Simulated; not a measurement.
Input:

Input:
```yaml
crystal:
  lattice:
    - [1.5476921325, 0.8935604693, 7.5904056691]
    - [-1.5476921325, 0.8935604693, 7.5904056691]
    - [0.0, -1.7871209387, 7.5904056691]
  atoms:
    - { symbol: Li, position: [0.7777584101, 0.7777584101, 0.7777584101] }
    - { symbol: Li, position: [0.2222415899, 0.2222415899, 0.2222415899] }
    - { symbol: Li, position: [0.0, 0.0, 0.0] }
kpoints:
  mp_grid: { grid: [15, 15, 15] }
  band_path:
    path:
      - [[0.0, 0.0, 0.0], [0.5, 0.5, 0.5], [0.8240942973, 0.1759057027, 0.5]]  # Γ-T-H_2
      - [[0.5, -0.1759057027, 0.1759057027], [0.5, 0.0, 0.0], [0.0, 0.0, 0.0], [0.3379528514, -0.3379528514, 0.0]]  # H_0-L-Γ-S_0
      - [[0.6620471486, 0.0, 0.3379528514], [0.5, 0.0, 0.5], [0.0, 0.0, 0.0]]  # S_2-F-Γ
    npoints: 16
hamiltonian:
  xc: r2scan
  pseudopotentials: { kind: paw }
scf:
  n_extra_bands: 8
  convergence: { dr2_threshold: 0.0000000001 }
  occupations: { method: gaussian, width: 0.1 }
checkpoint: { write: metal.run }
output:
  forces: true
  stress: true
  eigenvalues: true
  cutoff_correction: 700 eV
  dos:
    e_range: [-15.0, 12.0]
    de: 0.05
    nscf_kmesh: { grid: [23, 23, 23] }
    projected: { site_lists: { cell: [Li] } }
```

Output (shortened):

```
basis.fft_grid_basis auto: the FFT boxes are laid along the combinations [[1, 0, -1], [0, 1, -1], [0, 0, 1]] of the cell's own vectors, 3.095, 3.095 and 7.798 …
Pseudopotential: Li, paw, valence charge 3
Functional definition: r2SCAN
Crystal: 3 atoms, lattice volume = 62.983 Å³
Basis set: ecut = 500 eV, 1581 PW (Γ), FFT grids on a1−a3, a2−a3, a3, exchange–correlation on 96×96×240 points (64 copies of the dense FFT grid, shifted against one another)
Bands: 13, of which v1, the nominal top of the filled ones, is band 5 counted from 1 (4 counted from 0)
Symmetry: 12 space group operations
Space group: R-3m (ITA 166), of the structure as read, at distance tolerance 4.0e-5 Å
k-points: 344 of 3375
SCF iter   1: F=—  HF=-615.405317 eV  |F-HF|=—  |Δ(HF+E_count)|=         —  Δρ=2.25e-3  dr2=9.89e-4  dr2_τ=9.51e-4  ethr=1.77e-3  ⟨swp⟩=4.2  Hψ=22242  notcnv=0  defer=54
preconditioner: auto → none
SCF iter   2: F=—  HF=-615.404683 eV  |F-HF|=—  |Δ(HF+E_count)|=   6.33e-4  Δρ=1.17e-3  dr2=3.32e-4  dr2_τ=2.58e-5  ethr=1.10e-5  ⟨swp⟩=2.0  Hψ=10782  notcnv=0  defer=914
SCF iter   3: F=—  HF=-615.404823 eV  |F-HF|=—  |Δ(HF+E_count)|=   1.40e-4  Δρ=1.35e-4  dr2=1.55e-5  dr2_τ=1.03e-6  ethr=3.69e-6  ⟨swp⟩=2.0  Hψ=5149  notcnv=0  defer=914
SCF iter   4: F=—  HF=-615.404847 eV  |F-HF|=—  |Δ(HF+E_count)|=   2.32e-5  Δρ=1.04e-4  dr2=8.52e-5  dr2_τ=4.00e-8  ethr=1.73e-7  ⟨swp⟩=2.6  Hψ=5177  notcnv=0  defer=914
SCF iter   5: F=—  HF=-615.404832 eV  |F-HF|=—  |Δ(HF+E_count)|=   1.51e-5  Δρ=1.05e-5  dr2=3.10e-7  dr2_τ=4.19e-9  ethr=1.73e-7  ⟨swp⟩=1.1  Hψ=3590  notcnv=0  defer=914
SCF iter   6: F=—  HF=-615.404832 eV  |F-HF|=—  |Δ(HF+E_count)|=   1.53e-8  Δρ=1.53e-6  dr2=8.85e-10  dr2_τ=7.87e-11  ethr=3.45e-9  ⟨swp⟩=2.0  Hψ=4156  notcnv=0  defer=914
SCF iter   7: F=-615.404832 eV  HF=-615.404832 eV  |F-HF|=1.06e-11  |Δ(HF+E_count)|=   3.46e-9  Δρ=1.77e-7  dr2=2.46e-11  dr2_τ=5.68e-13  ethr=1.11e-12  ⟨swp⟩=7.3  Hψ=16502  notcnv=0
SCF 1 converged in 7 iterations: F = -615.404832 eV  dr2 = 2.46e-11
NSCF: frozen V_eff on 115 k-points
NSCF: frozen V_eff on 1156 k-points
SCF converged after 7 iterations
Free energy (F): -615.404832 eV
Harris-Foulkes:  -615.404832 eV  (|F-HF|=1.06e-11)
Internal energy: -615.396830 eV  (E = F + TS)
E sigma→0 (E₀):  -615.400831 eV
Entropy (-TS):   -0.008002 eV (-2.667 meV/atom)
Estimated correction to a cutoff of 700 eV: -0.000563 eV
Fermi energy:    0.957516 eV
--- Per-component energies (eV) ---
  E_band       = -284.703568
  E_kinetic    = 63.381263
  E_local      = -400.012588  (includes V_loc(G=0)·N_el)
  E_nonlocal   = -99.982056
  E_hartree    = 118.956455
  E_xc         = -28.765976
  E_vxc        = -40.986069  (∫ρ·V_xc dr)
  E_paw        = -65.451040  (= ΣΔE_a)
  E_vpaw       = -47.499653  (= ΣTr[D̂ρ^β])
  E_aug_tail   = -0.000302  (compensation charges beyond the density's cutoff)
  E_vtau       = 2.482915  (kinetic-family band-sum trace: ∫τ·v_τ [+ j·A + Jᵃ·Aᵃ] dr)
  E_ewald      = -203.522584
  E_smearing   = -0.008002  (= −TS)
  E_closure    = 0.000000  (closes the sum)
  Σ components = -615.404832   (vs F -615.404832, Δ=0.00e0)
  [band-id]    e_kinetic+e_local+e_nonlocal+2·e_hartree+e_vxc+e_vpaw+e_augmentation_tail+e_vtau = -284.703582   (vs E_band -284.703568, Δ=-1.41e-5)
--- Forces (eV/Å), atoms counted from 1 ---
  atom   1  Li     0.00000000     0.00000000    -0.00004665
  atom   2  Li     0.00000000     0.00000000     0.00004665
  atom   3  Li     0.00000000     0.00000000     0.00000000
  max |Σ_I F_I| component: 1.16e-18 eV/Å
--- Stress (GPa, compression-positive) ---
        0.000370       0.000000       0.000000
        0.000000       0.000370       0.000000
        0.000000       0.000000      -0.000366
  P = ⅓ Tr σ = 0.0001 GPa (0.001 kbar)
--- Band table (eV; the first three rows and the last of 344) ---
  k-point 0: bands = ["-47.1934", "-47.1814", "-47.1805", "-2.9181", "-0.7838", "-0.7833", "6.9479", "6.9522", "14.8110", "14.8110", "14.9721", "14.9721", "16.0558"]
  k-point 1: bands = ["-47.1928", "-47.1811", "-47.1800", "-2.8399", "-0.7930", "-0.6095", "6.7965", "7.2015", "13.7530", "14.1281", "14.5142", "14.6279", "15.9938"]
  k-point 2: bands = ["-47.1909", "-47.1802", "-47.1787", "-2.6051", "-0.6408", "-0.2701", "6.7243", "7.5471", "11.9495", "12.9572", "13.1962", "13.7439", "15.2998"]
  k-point 343: bands = ["-47.1891", "-47.1883", "-47.1765", "-2.3232", "-2.2751", "1.0692", "3.9836", "12.0198", "12.2513", "13.6163", "13.8594", "15.1107", "15.2917"]
```

Cost: about 60 core-seconds (a rough figure) on shared cores.

The first step of the workflow began from a Materials Project structure, measured or hypothetical; the Crystallography Open Database files this formula in space group No. 166, but the cells were not matched. It is not the phase usual at ambient conditions (space group No. 229). Symmetry was held in the r²SCAN relaxation; its stability against distortions is not shown here.

Potentials: the later of the program's two PAW sets.

The program is a plane-wave DFT code.
